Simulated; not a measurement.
The energy that a pulse needs to warm a small volume, and the thermal time constant, scale with heat capacity per volume.

AlN serves as the reference. A cube of 20 nm edge is warmed by 100 K from 300 K, with the heat capacity held at its 300 K value. All rows have a gap.

Levels of theory: C_V, highest phonon, zero-point energy, vibrational entropy: PBE, harmonic phonons over the whole zone; volume per atom: PBE, relaxed cell. The D3 dispersion term is added in values of the rows SiO2 (CdI2 type), PbO, SnO2 (CdI2 type).

Hypothetical layered cells, less stable than the known phases (quartz for SiO2, rutile type for SnO2): SiO2 (CdI2 type); SnO2 (CdI2 type). Runs started from generated or typed cells of the structure named: AlN; CsCl; PbO. Over 15 meV/atom above the lowest phase of their formula at hand: ZrO2 (27 meV/atom, r²SCAN); no such energy is given for the two CdI2-type cells. Known as high-temperature phases, here as static cells: ZrO2. Spin–orbit coupling is left out unless named.

| crystal | C_V at 300 K (J/(K·mol of atoms)) | V (Å³/atom) | highest phonon (cm⁻¹) | zero-point energy (meV/atom) | vibrational entropy at 300 K (J/(K·mol of atoms)) |
|---|---|---|---|---|---|
| ZrO2 (P4₂/nmc) | 19.3 | 11.54 | 721 | 65 | 20.0 |
| AlN (wurtzite), reference | 15.5 | 10.65 | 882 | 95 | 10.7 |
| SiO2 (CdI2 type) | 14.5 | 9.58 | 943 | 102 | 9.7 |
| CsCl (CsCl type) | 24.7 | 37.21 | 143 | 13 | 55.0 |
| TiO2 (anatase) | 19.0 | 11.67 | 815 | 68 | 18.3 |
| PbO (P4/nmm) | 22.3 | 20.33 | 465 | 39 | 34.4 |
| SnO2 (CdI2 type) | 19.1 | 13.72 | 601 | 66 | 19.3 |

Definitions used: share of the Dulong–Petit value = C_V/24.94; C per volume = C_V/(0.6022 V); energy = C per volume × edge³ × ΔT, with 1 nm³ = 10⁻²¹ cm³.

Problem. From the table, find share of 3R, heat capacity per volume and energy for TiO2.

Solution. 
- share of 3R: 100 × 19.0/24.94 = 76 %
- heat capacity per volume: 19.0/(0.6022 × 11.67) = 2.704 J/(K·cm³)
- energy: 2.704 × 20³ × 100 × 10⁻⁶ = 2.2 fJ

Problem. Rank all rows by heat capacity per volume, lowest first.

Solution. The same steps for every row:

| crystal | share of 3R (%) | C per volume (J/(K·cm³)) | energy (fJ) |
|---|---|---|---|
| ZrO2 (P4₂/nmc) | 77 | 2.777 | 2.2 |
| AlN (wurtzite), reference | 62 | 2.417 | 1.9 |
| SiO2 (CdI2 type) | 58 | 2.513 | 2.0 |
| CsCl (CsCl type) | 99 | 1.102 | 0.88 |
| TiO2 (anatase) | 76 | 2.704 | 2.2 |
| PbO (P4/nmm) | 89 | 1.821 | 1.5 |
| SnO2 (CdI2 type) | 77 | 2.312 | 1.8 |

By heat capacity per volume (lowest first): CsCl (1.102 ± 0.059), PbO (1.821 ± 0.098), SnO2 (CdI2 type) (2.312 ± 0.12) ≈ AlN (2.417 ± 0.13) ≈ SiO2 (CdI2 type) (2.513 ± 0.14) ≈ TiO2 (2.704 ± 0.15) ≈ ZrO2 (2.777 ± 0.15). The ± follows from allowances picked for this note (C_V 2 %, volume per atom 4 %, 3 % for the model), carried to first order and added in quadrature; ≈ joins neighbours closer than their two ± added in quadrature. At the edge of that rule, so that a last digit could turn the call: TiO2 and SiO2 (CdI2 type). 2 of the 6 others clearly beat the reference on this figure.

Problem. How does share of 3R vary with zero-point energy across these crystals?

Solution. Share of 3R falls with zero-point energy in these rows (rank correlation −0.99 over 7 rows). The usual reason: stiff, high-frequency modes are frozen out at room temperature.

Constant-volume harmonic values; C_P is higher, by little in stiff crystals and by several percent in soft ones. The two CdI2-type cells may lie far above the stable phases of their formulas. Rows are perfect crystals in the structures named, stable or not; films, defects and interfaces will differ. The rows are a sample and no shortlist: familiar crystals first, some related and some not, whatever their agreement with measurement; tables with many equal figures were not kept. Limits of the draw: crystals with a gap; no unfamiliar magnets, and cubic perovskites only if shown or known to be stable. As a rule kept out of such tables: 4f compounds, open-shell compounds run without a Hubbard term, cells found unstable in the tests at hand, cells close to a higher symmetry, and runs set to a pressure or over 12 % in volume from the crystal's fullest run.
